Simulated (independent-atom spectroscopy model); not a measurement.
## Simulated characterisation of Nd₂NiO₄

Density 7.528 g/cm³ (from a cell in the Crystallography Open Database); formula mass 411 g/mol; mass fractions Nd 70.2 %, Ni 14.3 %, O 15.6 %.

**Photon attenuation.** Calculated by the mixture rule from the Elam, Ravel and Sieber tables (narrow beam).

| hν (keV) | μ/ρ (cm²/g) | half-value layer (mm) | photo (%) | coherent (%) | incoherent (%) |
| --- | --- | --- | --- | --- | --- |
| 5 | 247.8 | 0.00371 | 98.2 | 1.8 | 0.0 |
| 8.048 | 291.6 | 0.00316 | 98.9 | 1.1 | 0.0 |
| 10 | 192.1 | 0.00479 | 98.6 | 1.3 | 0.0 |
| 14.3 | 74.85 | 0.0123 | 97.6 | 2.3 | 0.1 |
| 100 | 1.973 | 0.467 | 89.0 | 5.0 | 6.0 |
| 140.5 | 0.8422 | 1.09 | 80.4 | 6.4 | 13.2 |
| 150 | 0.7208 | 1.28 | 78.1 | 6.7 | 15.3 |
| 341 | 0.1553 | 5.93 | 37.3 | 6.7 | 56.0 |
| 356 | 0.1470 | 6.27 | 35.1 | 6.6 | 58.3 |
| 747 | 0.07424 | 12.4 | 11.3 | 3.1 | 85.6 |

**Electron mean free paths.** Calculated: TPP-2M for λ, Dirac partial waves of free atoms for elastic scattering, and the effective attenuation length L = λ(1 − 0.738 ω), ω being the single-scattering albedo. The TPP-2M gap parameter is set to 0, which shortens the paths if the solid is an insulator. Both formulas are extrapolated above 2 keV.

TPP-2M valence count per formula unit: 52; free-electron plasmon energy 28.1 eV.

```
energy (eV)  inelastic λ (nm)  elastic (nm)  transport (nm)  albedo  attenuation length (nm)
        200             0.592         0.349            1.16   0.337                    0.445
        300             0.738         0.431            1.51   0.328                    0.559
        500              1.02         0.561            2.31   0.306                    0.791
        747              1.36         0.697            3.49   0.280                     1.08
       2000              2.86          1.23            11.5   0.200                     2.44
       3000              3.96          1.58            19.9   0.166                     3.47
       4740              5.75          2.11            38.1   0.131                     5.20
       8000              8.90          2.98            83.0   0.097                     8.26
```

**Electron-excited X-ray lines.** Calculated thin-foil intensities (RBEB ionisation, xraylib yields and rates) for an ideal detector. Only a fixed set of main lines is modelled (Kα, Kβ; from Sc Lℓ, Lη, Lα, Lβ1-4,6,15, Lγ1-3; from Gd Mα and Mβ, which are rough), and Siegbahn partners within 80 eV are merged at their weighted mean. Lines under 0.5 % are left out.

Conditions: 100 keV beam, spectrum up to 20 keV.

| energy (keV) | assignment | relative intensity |
| --- | --- | --- |
| 0.525 | O Kα1,2 | 100.0 |
| 0.743 | Ni Lℓ | 3.3 |
| 0.760 | Ni Lη | 0.83 |
| 0.851 | Ni Lα1,2 | 43.8 |
| 0.868 | Ni Lβ1 | 12.0 |
| 0.940 | Ni Lβ3,4 | 2.3 |
| 4.633 | Nd Lℓ | 3.3 |
| 5.146 | Nd Lη | 0.98 |
| 5.228 | Nd Lα1,2 | 82.5 |
| 5.722 | Nd Lβ1 | 35.9 |
| 5.723 | Nd Lβ4 | 5.4 |
| 5.829 | Nd Lβ3 | 8.0 |
| 5.893 | Nd Lβ6 | 0.75 |
| 6.090 | Nd Lβ2,15 | 13.6 |
| 6.604 | Nd Lγ1 | 6.1 |
| 6.894 | Nd Lγ2,3 | 3.2 |
| 7.472 | Ni Kα1,2 | 41.0 |
| 8.265 | Ni Kβ1,3 | 5.6 |
